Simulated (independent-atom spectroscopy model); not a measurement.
Peak areas are calculated for a homogeneous solid (computed cross sections, dipole angular factors, TPP-2M paths, tabulated binding energies of the elements, no chemical shifts). The TPP-2M gap parameter is set to 0, which shortens the paths if the solid is an insulator. At this photon energy non-dipole terms are ignored and TPP-2M is extrapolated. Listed are full shells bound by more than 14 eV, with kinetic energy above 150 eV and area above 1 % of the strongest (a doublet is listed only if both partners pass the cuts on binding and kinetic energy, and then whole if its stronger partner passes 1 %); Auger lines and the 2s levels of N, O and F are left out, and shallow levels are bands in real solids. Conditions: photon energy 5414.7 eV, 60° between source and analyser; density 6.489 g/cm³.

Question: Which composition gives this spectrum?

```
binding energy (eV)  relative intensity
               20.1                 2.1
               21.6                 1.2
               29.2                 1.3
               29.8                0.92
               38.9                 2.5
               75.1                 9.1
               77.3                 4.9
              120.8                15.2
              122.5                13.9
              124.9                 8.3
              134.2                 3.0
              136.0                 2.1
              180.1                19.1
              270.0                17.7
              280.3                 9.7
              358.7                16.0
              932.7                65.2
              952.3                34.9
             1096.7                81.1
             1217.0               100.0
             1248.1                53.8
             1414.6                99.4
             1940.0                95.1
             2007.0                51.3
             2216.0                63.1
```

In this model the signal per atom, relative to the largest, is 1.00 for the peak at 1940.0, 0.526 for the peak at 1217.0, 0.427 for the peak at 1096.7.

A. SrCu₂Ge₂
B. Sr₂Cu₂Ge
C. SrCu₉Ge₄
D. SrCuGe

Answer: A. Assignments: 20.1 Sr 4p3/2, 21.6 Sr 4p1/2, 29.2 Ge 3d5/2, 29.8 Ge 3d3/2, 38.9 Sr 4s, 75.1 Cu 3p3/2, 77.3 Cu 3p1/2, 120.8 Ge 3p3/2, 122.5 Cu 3s, 124.9 Ge 3p1/2, 134.2 Sr 3d5/2, 136.0 Sr 3d3/2, 180.1 Ge 3s, 270.0 Sr 3p3/2, 280.3 Sr 3p1/2, 358.7 Sr 3s, 932.7 Cu 2p3/2, 952.3 Cu 2p1/2, 1096.7 Cu 2s, 1217.0 Ge 2p3/2, 1248.1 Ge 2p1/2, 1414.6 Ge 2s, 1940.0 Sr 2p3/2, 2007.0 Sr 2p1/2, 2216.0 Sr 2s. Intensity over signal per atom gives Sr 95.1/1.00 ≈ 95, Ge 100.0/0.526 ≈ 190, Cu 81.1/0.427 ≈ 190, in the ratio 1 : 2 : 2.
